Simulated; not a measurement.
# KHg3Pd and its competing phases

Theory: DFT PBE, scalar-relativistic, plane waves, PAW. All cells share a 420 eV cutoff and Γ-centred k meshes spaced at most about 0.3 Å⁻¹ (about 0.25 or finer for metals, 2π included). No spin polarisation.

Formation energies are uncorrected and refer to the elements' standard structures at the same level. The references include crystalline Hg.

Temperature and zero-point effects are left out. These runs have no spin–orbit coupling, which can matter for Hg.

The competitors are the elements and 14 reference phases of this chemical system (from databases or known types, among them Hg3Pd, Hg5Pd2, HgPd, HgPd3, K2Hg7, K2Pd, K3Hg, K3Hg11), relaxed at the same level; other known phases may be missing.

The candidate was reached from: random sheet. The sheet is periodic along a and b; c holds vacuum.

```yaml
crystal:
  periodic: [true, true, false]
  lattice:
    - [5.75077, 0.00000, 0.00000]
    - [-2.87538, 4.98031, 0.00000]
    - [0.00000, 0.00000, 29.44295]
  atoms:
    - { symbol: K, position: [0.00000, 0.00000, 0.33835] }
    - { symbol: Hg, position: [0.50000, 0.00000, 0.24115] }
    - { symbol: Hg, position: [0.00000, 0.50000, 0.24115] }
    - { symbol: Hg, position: [0.50000, 0.50000, 0.24115] }
    - { symbol: Pd, position: [0.00000, 0.00000, 0.23859] }
```

The lowest competing mixture at this composition:

```
phase       space group             source  share of atoms  ΔE_f (eV/atom)
 KHg2     Imma (No. 74)  Materials Project          0.6000          -0.289
 HgPd  P4/mmm (No. 123)                COD          0.4000          -0.182
```

Question: What are the hull's energy here, the candidate's formation energy and its margin?

Answer: The hull lies at -0.246 eV/atom, the weighted sum of the last column. The candidate has 0.041 eV/atom, which is 0.29 eV/atom above it. The rivals are bulk phases, so the margin includes the cost of making a free sheet.
